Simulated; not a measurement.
## Tl₂Hg₂PdCl₈ at a changed volume: Quadrupolar parameters

The cell is a structure deposited in the COD, relaxed with PBE at fixed cell and then changed (volume scaled by 0.96).

```cif
data_Tl2Hg2PdCl8
_symmetry_space_group_name_H-M 'C2/m'
_symmetry_Int_Tables_number 12
_cell_length_a 11.2045
_cell_length_b 6.6371
_cell_length_c 9.6202
_cell_angle_alpha 90.000
_cell_angle_beta 109.320
_cell_angle_gamma 90.000
loop_
_atom_site_label
_atom_site_type_symbol
_atom_site_symmetry_multiplicity
_atom_site_Wyckoff_symbol
_atom_site_fract_x
_atom_site_fract_y
_atom_site_fract_z
Tl Tl 4 i 0.3975 0.0000 0.1621
Hg Hg 4 i 0.1347 0.0000 0.4033
Pd Pd 2 a 0.0000 0.0000 0.0000
Cl6 Cl 4 i 0.9162 0.0000 0.3056
Cl8 Cl 4 i 0.3523 0.0000 0.5043
Cl10 Cl 8 j 0.6374 0.2588 0.1295
```

One atom of each set is listed; the run and its k-mesh use a cell of 13 atoms with edges of 6.51, 6.51, 9.62 Å.

Computed with an electronic-structure code: DFT, PBE, plane waves and PAW, scalar-relativistic, 420 eV cutoff, Γ-centred 5×5×3 k-points, Fermi–Dirac smearing 0.02 eV.

V_zz is the principal component of the electric field gradient with the largest magnitude, η = (V_xx − V_yy)/V_zz and C_Q = eQV_zz/h.

201Hg: I = 3/2, Q = 387.0 mb; ¹⁰⁵Pd: I = 5/2, Q = 660.0 mb; ³⁷Cl: I = 3/2, Q = -63.93 mb. Quadrupole moments are those of Pyykkö's year-2017 table.

```tsv
site	atoms	first shell	V_zz (10²¹ V/m²)	η	C_Q (MHz)
Tl	2	10 Cl at 3.20–3.57 Å	-4.88	0.04	–
Hg	2	2 Cl at 2.31 Å, angle 179°; also 3 Cl at 3.04–3.09 Å	-46.8	0.30	-438
Pd	1	4 Cl at 2.28 Å	-17.80	0.01	-284
Cl6	2	1 Hg at 2.31 Å; also 1 Hg at 3.04 Å	21.7	0.08	-33.5
Cl8	2	1 Hg at 2.31 Å	22.6	0.10	-35.0
Cl10	4	1 Pd at 2.28 Å; also 1 Hg at 3.09 Å, 3 Tl at 3.20–3.29 Å	15.43	0.23	-23.9
```

At Cl6 and Cl8 V_zz points along its bond to Hg (within 1°) in each case. At Hg V_zz points along the line of its two bonds (within 1°). At Cl10 V_zz points along its bond to Pd (within 1°).

Tl has no stable isotope with a ground-state quadrupole moment in the table, so no C_Q is given.

Spin–orbit coupling is left out, which by the program's warning shifts gradients at and beside Hg and Tl by some per cent, and by up to a factor of two. With these PAW files V_zz is typically within 2 to 3 % of all-electron values, but misses above 10 % occur on Pd. The atoms aren't relaxed in the changed cell (largest force 0.4 eV/Å).

Hardware: 1 thread of Arm Neoverse V2 (aarch64; 8 cores open to the job, memory cap 3.0 GiB, no GPU), a shared host with a load of 0.4 a core. Wall time 48 s, CPU time 48 s, peak memory 0.93 GiB.
